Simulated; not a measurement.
ZrSe2 (CdI2 type), scan of one atom of the cell

Starting cell, ZrSe$_{2}$ (CdI2 type):

```
CELL_PARAMETERS angstrom
      3.73508     0.00000     0.00000
     -1.86754     3.23468     0.00000
      0.00000     0.00000     6.03154
ATOMIC_POSITIONS crystal
  Zr 0.00000 0.00000 0.00000
  Se 0.33333 0.66667 0.26507
  Se 0.66667 0.33333 0.73493
```

In each cell atom 3 (Se, nearest neighbour Zr at 2.684 Å; its periodic images, 3.7 Å or more away, move with it) moves by s·(0.000, 0.000, 1.000) (along Cartesian z), the rest being held.

Level of theory: PBE-D3(BJ) (plane waves to 420 eV, PAW, scalar-relativistic). k mesh 12×12×6 (Γ-centred), Fermi-Dirac smearing 0.05 eV. E stands for the smeared free energy. Stress and pressure are positive under compression. With partly filled bands, energies and forces of such displacements shift with the k mesh and the smearing. F∥ is the force on the atom along that direction. At this level the bands of ZrSe2 touch or barely overlap; measurements give the solid a gap. ZrSe2 is run without spin polarisation. ZrSe2 was relaxed with its symmetry unable to fall. ΔE is measured from the undisplaced structure.

| s (Å) | ΔE (meV/cell) | F∥ (eV/Å) | P (GPa) |
|---|---|---|---|
| -0.810 | 2152 | 4.324 | -7.3 |
| -0.648 | 1484 | 3.904 | -7.8 |
| -0.486 | 896 | 3.318 | -7.3 |
| -0.324 | 424 | 2.464 | -5.8 |
| -0.162 | 112 | 1.347 | -3.4 |
| 0.000 | 0 | 0.000 | 0.0 |
| 0.162 | 119 | -1.491 | 4.2 |
| 0.324 | 488 | -3.078 | 9.3 |
| 0.486 | 1117 | -4.678 | 15.1 |
| 0.648 | 1998 | -6.168 | 21.6 |
| 0.810 | 3100 | -7.363 | 28.5 |

Read from the data:

```
Quantity                                                                                                                                               Result
--------------------------------------------------------  ---------------------------------------------------------------------------------------------------
Energy at s = 0.810 Å                                                                                                                           3100 meV/cell
Force along the line at s = -0.810 Å                                                                                                                4.32 eV/Å
Symmetry of the curve                                                                                     not even: the positive side lies higher at ±0.810 Å
Shape of the curve                                                                             a single well with its minimum at or next to zero displacement
Force constant k = d²E/ds² at s = 0 (finite differences)                                                                                           8.83 eV/Å²
Harmonic estimate at the end of the scan                  ½ks² = 2896 meV/cell against the computed 3100 meV/cell, so the well is stiffer than harmonic there
```

The 11 points together took roughly 4 core-minutes.

(A displaced cell: forces are minus the slopes of the energy, force constants its curvatures, and phonons follow from these.)
